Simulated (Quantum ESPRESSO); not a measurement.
## Quadrupole interaction in F2

```
F
1.0
    2.65049    -1.51732     0.00000
    2.65049     1.51732     0.00000
   -2.10343     0.00000     6.72610
F
4
Direct
  0.50450   0.50450   0.40085
  0.49550   0.49550   0.59915
  0.08536   0.08536   0.09860
  0.91464   0.91464   0.90140
```
Geometry: a computed entry of the Materials Project; it was not checked against measured cells. It is F2 in C2/m; whether this form has been observed was not checked. Stability against distortions was not tested. Forces on the atoms reach 0.18 eV/Å at this level.

Convention: |Vzz| is the largest principal value, η_Q = (Vxx − Vyy)/Vzz, |C_Q| = |eQVzz/h|. Cores are frozen. Against all-electron runs on small test molecules, this scheme's |Vzz| missed by −6 to +4 % (−29 % in KF) on F.

What do the calculations give at each independent site (field gradients by a PBE PAW density (pw.x of a modified build of Quantum ESPRESSO, JTH datasets) with the all-electron reconstruction of Petrilli and co-workers, 22.5 Ha, k-mesh 9×9×4 through Γ)?


```
site             site symmetry  Vzz (a.u.)   η_Q  ∣C_Q∣ (MHz)
---------------  -------------  ----------  ----  -----------
F1 (atoms 1, 2)              m       6.435  0.02            –
F2 (atoms 3, 4)              m       6.422  0.00            –
```
